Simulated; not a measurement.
**InCu: balancing the decomposition**

Method: DFT PBE, scalar-relativistic, plane waves, PAW. Settings: cutoff 420 eV, Γ-centred meshes spaced at most about 0.3 Å⁻¹, and about 0.25 Å⁻¹ or finer for metals (2π included), Gaussian smearing. No spin polarisation.

Formation energies are uncorrected and refer to the elements' standard structures at the same level.

These are static total energies at zero pressure.

A trial structure of InCu (reached from: random cell; relaxed: space group P4/mmm (No. 123), a = 5.008 Å, c = 5.575 Å) has a formation energy of 0.506 eV/atom. At its composition the lowest mixture among the elements and 7 reference phases computed alike (known compounds that weren't computed, and may change it: In4Cu9) consists of these:

```
         phase             source  ΔE_f (eV/atom)
    In (solid)            element          -0.002
In7Cu10 (C2/m)  Materials Project          -0.012
```

The lowest database cell of In (-0.002) lies slightly below the reference, hence the non-zero entry.

Task: Write the balanced decomposition and find its energy per atom, per formula unit and per mole of formula units.

Result: Balancing In and Cu gives 10 InCu → 3 In + In7Cu10. The left side holds 20 atoms, and the products take 3/20 (In) and 17/20 (In7Cu10) of them. The mixture therefore lies at 3/20 × (-0.002) + 17/20 × (-0.012) = -0.011 eV/atom. The reaction energy is -0.011 − (0.506) = -0.517 eV/atom. Times 2 atoms that is -1.034 eV per InCu, and times 96.485 it is -100 kJ per mole of InCu. Decomposition is downhill, so the trial structure is unstable against this mixture.
